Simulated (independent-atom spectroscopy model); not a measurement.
Calculated: angle-resolved photoelectron peak ratio of a uniform film on a substrate, with effective attenuation lengths from TPP-2M inelastic mean free paths (nominal band gaps) corrected for elastic scattering by the single-scattering albedo, Dirac-Hartree-Slater cross sections, magic-angle geometry in the dipole approximation. Angles are from the surface normal. Film CdTe (5.23 g/cm³) on Si (2.33 g/cm³), photon energy 1486.7 eV, peaks Te 3d5/2 (film) and Si 2s (substrate).

Attenuation lengths: 1.61 nm for the film peak in the film, 2.20 nm for the substrate peak in the film and 2.75 nm in the substrate.

Task: The model is R = R∞·[1 − exp(−d/(L_f cos θ))]/exp(−d/(L_s cos θ)), with L_f and L_s the lengths of the film and substrate peaks in the film, and R∞ = 2.849 the ratio of the two bulk signals. How thick is the film?

```
emission angle (°)  film/substrate ratio
                 0                  6.57
                10                  6.73
                20                  7.23
                30                  8.24
                40                  10.1
                45                  11.7
                50                  14.0
                55                  17.7
```

Result: d = 2.4 nm. At normal emission 1 − exp(−d/L_f) = 0.775 and exp(−d/L_s) = 0.336, which gives R ≈ 6.57.
